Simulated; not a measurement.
TaN in space group Pm-3m (No. 221; Ta on 3c, N on 3d) at seven volumes, r²SCAN (plane waves, PAW), scaled uniformly. One row is withheld.

```
V (Å³/atom)  P (GPa)
-----------  -------
11.477         33.46
11.855         20.66
12.233             ?
12.612          0.00
12.990         -8.21
13.368        -15.20
13.747        -21.16
```

Fit the shown pressures and predict the withheld one.

P = (3/2)B₀(x^(7/2) − x^(5/2))[1 + (3/4)(B′ − 4)(x − 1)] with x = (V₀/V)^(2/3). Least squares on the six rows gives V₀ = 12.612 Å³/atom, B₀ = 293 GPa, B′ = 4.07. At V = 12.233, x = 1.0205 and P = 9.51 GPa. The run itself gave 9.59 GPa.

The start of the workflow was typed in or built on a structure type; neither database checked (COD, Materials Project) lists it. It is not the phase usual at ambient conditions, which is hexagonal (ε-TaN). The cell was relaxed with r²SCAN under the symmetry of its start; its stability against distortions is not shown here. The run is not spin-polarised. Spin–orbit coupling is left out wherever it is not named.

Potentials: the later of the program's two PAW sets.
